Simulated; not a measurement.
Molecular dynamics on a 1×1×1 supercell (2 atoms) of CsBr (rocksalt), relaxed with r2SCAN. Forces come from PBEsol: a Langevin thermostat at fixed volume, 300 K, steps of 1.5 fs. Computed, non-magnetic; the trajectory is short and the cell small, so nothing here is a converged average. The structure comes from a prototype and may be hypothetical.

```yaml
crystal:
  lattice:
    - [0.0, 3.6569616476, 3.6569616476]
    - [3.6569616476, 0.0, 3.6569616476]
    - [3.6569616476, 3.6569616476, 0.0]
  atoms:
    - { symbol: Cs, position: [0.0, 0.0, 0.0] }
    - { symbol: Br, position: [0.5, 0.5, 0.5] }
kpoints:
  mp_grid: { grid: [4, 4, 4] }
hamiltonian:
  xc: pbesol
scf:
  occupations: { method: fermi_dirac, width: 0.026 }
md:
  ensemble: nvt_langevin
  temperature: 300
  timestep: 1.5
  n_steps: 30
  initial_velocities: maxwell_boltzmann
  seed: 1033
```

Command: `dft run input.yaml --threads 4 --pin off --max-ram 3686MiB --backend cpu --events-out ev --progress --plain --runs-dir out`. Wall time 38 s on 4 threads of Arm Neoverse N1 (shared host); peak host memory 0.5 GiB.

```csv
step,t (fs),T (K),free energy F from step 0 (meV/atom),kinetic energy (meV/atom),largest force (eV/Å)
0,0,150,0.0,19.4,0.00
1,1.5,173,0.0,22.3,0.00
2,3,190,0.0,24.5,0.01
3,4.5,174,0.1,22.4,0.01
4,6,165,0.1,21.4,0.02
5,7.5,184,0.2,23.8,0.02
6,9,249,0.2,32.2,0.03
7,10.5,203,0.3,26.2,0.03
8,12,278,0.4,36.0,0.03
9,13.5,305,0.5,39.4,0.04
10,15,256,0.6,33.0,0.04
11,16.5,217,0.8,28.0,0.05
12,18,325,0.9,42.0,0.05
13,19.5,258,1.1,33.3,0.06
14,21,251,1.2,32.5,0.06
15,22.5,252,1.3,32.6,0.06
16,24,195,1.4,25.3,0.07
17,25.5,216,1.5,27.9,0.07
18,27,163,1.7,21.0,0.07
19,28.5,219,1.8,28.3,0.07
20,30,220,1.9,28.4,0.08
21,31.5,201,2.0,26.0,0.08
22,33,221,2.2,28.5,0.08
23,34.5,210,2.3,27.1,0.08
24,36,210,2.4,27.2,0.09
25,37.5,232,2.5,30.0,0.09
26,39,189,2.6,24.4,0.09
27,40.5,198,2.7,25.6,0.09
28,42,185,2.8,23.9,0.09
29,43.5,159,2.8,20.5,0.09
30,45,174,2.9,22.5,0.09
```

The temperature goes from 150 K to 174 K in 45 fs. The first value is 1/2 of the setting, since velocities are drawn without the motion of the centre of mass and T is counted over all atoms. By the last step the atoms have moved 0.06 Å in the root mean square, the drift of the whole cell taken out, 0.06 Å at most.

Positions (Å) and forces (eV/Å) at step 30:
```
Cs  -0.051   0.041  -0.017     0.024   0.008   0.090
Br   3.640   3.710   3.759    -0.024  -0.009  -0.090
```
